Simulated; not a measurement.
In the unnamed program at the r²SCAN level (PAW), C in the rhombohedral graphite structure (R-3m) relaxes to a = 2.456 Å, c = 10.641 Å. C has 3 nearest neighbours from 1.42 Å (trigonal planar).

Electronic character: no gap, with almost no states at the Fermi level (zero-gap or semimetallic).

The bulk modulus is 20.1 GPa. The relaxed-ion elastic constants in GPa are C11 = 1040, C12 = 178, C13 = -2.4, C14 = 0.9, C33 = 19.8, C44 = 2.4.

The first step of the workflow began from a Materials Project structure, measured or hypothetical; the Crystallography Open Database files this formula in space group No. 166, but the cells were not matched. It is not the phase usual at ambient conditions (space group No. 194, 227). Symmetry was held in the r²SCAN relaxation; whether a distortion lowers the energy is not shown. A crystal of weakly bound layers computed without a dispersion correction: the cell and the soft elastic constants depend strongly on that. As this level gives no gap, shear constants depend on the k-mesh and smearing (Fermi–Dirac, 0.1 eV here).

Potentials: the later of the program's two PAW sets.
